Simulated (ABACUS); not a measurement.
ABACUS run on Bi2Te3 (R-3m, 5 atoms in the cell; from Materials Project mp-34202, changed as shown): self-consistent single point.

Level of theory: LDA (PW92), PseudoDojo 0.4 standard norm-conserving LDA (tails mended) pseudopotentials (plane waves; ABACUS).

The change in words: volume scaled by 0.98. Reference geometry (R-3m):
```yaml
crystal:
  lattice:
    - [2.20906, 1.27540, 10.75243]
    - [-2.20906, 1.27540, 10.75243]
    - [0.00000, -2.55081, 10.75243]
  atoms:
    - { symbol: Bi, position: [0.60317, 0.60317, 0.60317] }
    - { symbol: Bi, position: [0.39683, 0.39683, 0.39683] }
    - { symbol: Te, position: [0.78319, 0.78319, 0.78319] }
    - { symbol: Te, position: [0.21681, 0.21681, 0.21681] }
    - { symbol: Te, position: [0.00000, 0.00000, 0.00000] }
```

Reference input (self-consistent single point, DFT, LDA (PW92), plane waves, PseudoDojo 0.4 standard norm-conserving LDA (tails mended) pseudopotentials): KPT = Gamma 3 3 3 0 0 0; basis_type = pw; dft_functional = PWLDA; ecutwfc = 82.3 Ry; smearing_method = gaussian; smearing_sigma = 0.000734986 Ry; potentials = PseudoDojo 0.4 standard norm-conserving LDA (tails mended); symmetry = 1; symmetry_prec = 1e-05; ks_solver = dav; scf_nmax = 100; scf_thr = 1.0e-09 Ry. This run's input differs from it in these lines:

```diff
@@ -29,5 +29,5 @@
 LATTICE_VECTORS
-   2.2090650000    1.2754040000   10.7524330000
-  -2.2090650000    1.2754040000   10.7524330000
-   0.0000000000   -2.5508090000   10.7524330000
+   2.1942380000    1.2668430000   10.6802630000
+  -2.1942380000    1.2668430000   10.6802630000
+   0.0000000000   -2.5336880000   10.6802630000
 
@@ -39,4 +39,4 @@
 2
-  -0.0000000000   -0.0000006032   19.4566350378
-   0.0000000000   -0.0000003968   12.8006639622
+  -0.0000000000   -0.0000012063   19.3260427011
+   0.0000000000   -0.0000007937   12.7147462989
 
@@ -45,4 +45,4 @@
 3
-   0.0000000000   -0.0000007832   25.2636907757
-   0.0000000000   -0.0000002168    6.9936082243
+  -0.0000000000   -0.0000015664   25.0941216593
+   0.0000000000   -0.0000004336    6.9466673407
    0.0000000000    0.0000000000    0.0000000000
```

Output (repeated stretches shortened):

```
 SELF-CONSISTENT
 -------------------------------------------

                                 init_chg = atomic

 PW ALGORITHM --------------- ION=   1  ELEC=   1--------------------------------

 Notice: Threshold on eigenvalues was too large.

 Density error is 0.0988670475912
                          Error Threshold = 0.000132064434652
 E_KohnSham     -954.0978835778      -12981.1676663989
 E_Fermi        0.5958393654         8.1068104617

 PW ALGORITHM --------------- ION=   1  ELEC=   2--------------------------------

 Density error is 0.0499582048444
                          Error Threshold = 0.000126752625117
   [... lines left out ...]

 Density error is 4.5984619305e-09
                          Error Threshold = 9.4422191143e-10
 E_KohnSham     -954.1257083798      -12981.5462422523
 E_Fermi        0.6039103774         8.2166222141

 PW ALGORITHM --------------- ION=   1  ELEC=   9--------------------------------

 Density error is 5.82404223007e-10
                          Error Threshold = 5.89546401347e-12
 E_KohnSham     -954.1257083829      -12981.5462422936
 E_KS(sigma->0) -954.1257083829      -12981.5462422936
 E_entropy(-TS) -0.0000000000        -0.0000000000
 E_Fermi        0.6039094203         8.2166091917
 charge density convergence is achieved
 final etot is -12981.546242 eV
 EFERMI = 8.2166091917 eV

 STATE ENERGY(eV) AND OCCUPATIONS    NSPIN == 1
   [... 46 lines left out ...]

 TOTAL-FORCE (eV/Angstrom)
                       Bi1         0.0000000000         0.0000000000         0.0062642810
                       Bi2         0.0000000000         0.0000000000        -0.0062642810
                       Te1         0.0000000000         0.0000000000        -0.1408577479
                       Te2         0.0000000000         0.0000000000         0.1408577479
                       Te3         0.0000000000         0.0000000000         0.0000000000

 TOTAL-STRESS (KBAR)
       -15.3934006866        -0.0000000000         0.0000000000
         0.0000000000       -15.3934063562        -0.0000009609
         0.0000000000        -0.0000009609       -25.6899545418
 TOTAL-PRESSURE: -18.825587 KBAR

 --------------------------------------------
 !FINAL_ETOT_IS -12981.5462422935615905 eV
 --------------------------------------------
```

The run converged in 9 iterations. Against the reference run the free energy goes down by 10.5 meV/atom, the pressure goes from -2.73 to -1.88 GPa and the largest force goes from 0.275 to 0.141 eV/Å.

Spin-orbit coupling is left out, which matters for bands and gaps with elements this heavy. The structure comes from a collection of computed structures, made at another level of theory; the collection holds predicted forms beside known ones.

Cost on one core: about 7 core-minutes (a rough figure).

“Tails mended”: in these copies of the files the far tail of each local potential was reset to the Coulomb form.
